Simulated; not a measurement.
Mg in SnSe2

The calculation used DFT r2SCAN, scalar-relativistic, plane waves, PAW.

Settings: cutoff 500 eV, Γ-centred mesh 6×6×4 on the computed 3-atom cell, Gaussian smearing of 0.02 eV; no spin polarisation for the host; each changed cell takes a mesh and smearing chosen by its own gap and starts from the host's moments or customary ones, or runs without spin. Cells and atoms are relaxed to the nearest stationary point that keeps the symmetry of their start (forces under 0.02 to 0.04 eV/Å, stress under 0.1 to 0.2 GPa); energies are at zero smearing, without zero-point or thermal terms.

Relaxed host (gap on the mesh 1.05 eV):

```
Sn Se
1.0
     3.84335    0.00000    0.00000
    -1.92168    3.32844    0.00000
     0.00000    0.00000    6.51086
Sn Se
1 2
Direct
  0.00000 0.00000 0.00000
  0.33333 0.66667 0.24138
  0.66667 0.33333 0.75862
```

Cases: (1) 1 Mg in a 1×1×1 repeat of the cell, at (0.000 0.000 0.500) in fractions of that repeat, 2.79 Å from the nearest atom of the relaxed host.

Task: Give the energy per Mg taken from Mg metal (negative: uptake is favourable), the mean voltage, the swelling and the final surroundings.

Result:
```
case formula energy per Mg (eV) mean voltage (V)  ΔV (%) principal strains (%) nearest host atoms of the first Mg gap (eV)
   1  MgSnSe2               -2.10              1.05   +17.3         +6.6 +4.9 +4.9                  6 (Se) from 2.78 Å      0.46
```

Each ion keeps what symmetry its start has, so a lower place off a symmetric site can be missed, above all for H.

Voltages count 2 electrons per Mg and hold for the ions inside the host, not for its break-up into other phases.

Relaxed structure of case 1:

```cif
data_structure
_symmetry_space_group_name_H-M 'P-3m1'
_symmetry_Int_Tables_number 164
_cell_length_a 4.0303
_cell_length_b 4.0303
_cell_length_c 6.9428
_cell_angle_alpha 90.000
_cell_angle_beta 90.000
_cell_angle_gamma 120.000
_cell_volume 97.67
loop_
_atom_site_label
_atom_site_type_symbol
_atom_site_symmetry_multiplicity
_atom_site_Wyckoff_symbol
_atom_site_fract_x
_atom_site_fract_y
_atom_site_fract_z
_atom_site_occupancy
Sn1 Sn 1 a 0.00000 0.00000 0.00000 1
Se1 Se 2 d 0.33333 0.66667 0.28087 1
Mg1 Mg 1 b 0.00000 0.00000 0.50000 1
```

Each cell of SnSe2 holds layers, and where no dispersion correction was added their binding is poorly described.

Cost: 2 runs of about 2.2 core-minutes in all, on Arm Neoverse V2 (shared hosts).